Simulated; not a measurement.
The end point of a relaxation of Sr. All values below come from r2SCAN (plane waves to 500 eV, PAW, scalar-relativistic).

```xyz
1
Lattice="-2.4077 2.4077 2.4077 2.4077 -2.4077 2.4077 2.4077 2.4077 -2.4077" Properties=species:S:1:pos:R:3 pbc="T T T"
Sr     0.0000     0.0000     0.0000
```

Task: Determine the symmetry and give the standard cell with its independent sites.

Result: Space group Im-3m (No. 229); a = b = c = 4.815 Å, α = β = γ = 90.00°

```json
[
 {"atom": "Sr", "site": "2a", "symmetry": "m-3m", "x": "0.0000", "y": "0.0000", "z": "0.0000"}
]
```

This is the bcc (W type).

Task: Give the shortest distance between atoms.

Result: Sr–Sr 4.170 Å.

The volume per atom is 55.83 Å³, the band gap comes out as no gap (metallic) and the density of states at the Fermi level is about 1.4 states/eV/atom (0.05 eV Fermi–Dirac broadening, 14×14×14 k-mesh).

No spin polarisation in the result.

The run could not lose the symmetry of its start.

The relaxed structure has the type that Sr is known to take under pressure; here it was relaxed at zero pressure, from a generated start.
